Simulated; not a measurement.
ZnO (rock salt, Fm-3m), r²SCAN (plane waves, PAW), all energies at zero smearing, with the estimated change up to a 700 eV cutoff added, with one set of potentials and settings (totals compare only within such a set). Cell of 2 atoms (1 O, 1 Zn): -3894.725 eV.

```
element                            reference phase  E (eV/atom)
-------  -----------------------------------------  -----------
O        C2/m, 4 atoms in the cell, spin-polarised    -566.0281
Zn                   P6_3/mmc, 2 atoms in the cell   -3325.6729
```

Formation energy per atom, worked out: (-3894.725 − 1×(-566.0281) − 1×(-3325.6729))/2 = -1.512 eV/atom (-146 kJ per mol of atoms), at 0 K, without zero-point energy or fitted corrections.

This is a known high-pressure phase of the composition, computed here at zero pressure and temperature. The r²SCAN relaxation kept the symmetry of its start; of distortions, only those at the zone centre were tested. The volume moved by 16 % from the start of the relaxation. The references are the lowest solids computed at this level, not always the standard phases (solids in place of the gases).

Potentials: the later of the program's two PAW sets.
